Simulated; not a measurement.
TiSi:
```cif
data_SiTi
_chemical_formula_sum 'Ti1 Si1'
_space_group_name_H-M_alt 'P 1'
_space_group_IT_number 1
_cell_length_a 3.07849
_cell_length_b 3.07849
_cell_length_c 3.07849
_cell_angle_alpha 90.000
_cell_angle_beta 90.000
_cell_angle_gamma 90.000
loop_
_space_group_symop_operation_xyz
  'x, y, z'
loop_
_atom_site_label
_atom_site_type_symbol
_atom_site_fract_x
_atom_site_fract_y
_atom_site_fract_z
_atom_site_occupancy
Ti1 Ti 0.00000 0.00000 0.00000 1
Si1 Si 0.50000 0.50000 0.50000 1
```

Relaxed with PBEsol.

Decompose the optical modes at the zone centre into irreducible representations, and say which are infrared and Raman allowed.

Point group m-3m: Γ_opt = T1u. Infrared: T1u. Raman: none.

Assign frequencies (DFPT, DFT-PBEsol with PAW potentials).

T1u 283 cm⁻¹.

Space group Pm-3m (CsCl type). A made-up cell: these elements were put on the sites of a structure type; neither database checked (COD, Materials Project) lists it. COD files the formula under space group No. 25. Its standing as an ambient phase is unchecked. Symmetry was held in the PBEsol relaxation. At this level the phase is mechanically unstable. No spin polarisation was allowed. As this level gives no gap, phonon frequencies hold no LO–TO term and depend on the k-mesh and smearing (Fermi–Dirac, 0.1 eV here).

Potentials: the earlier of the program's two PAW sets. The files were generated under PBE; for other functionals the program regenerates the frozen cores, and for LDA and PBEsol the local potential too.
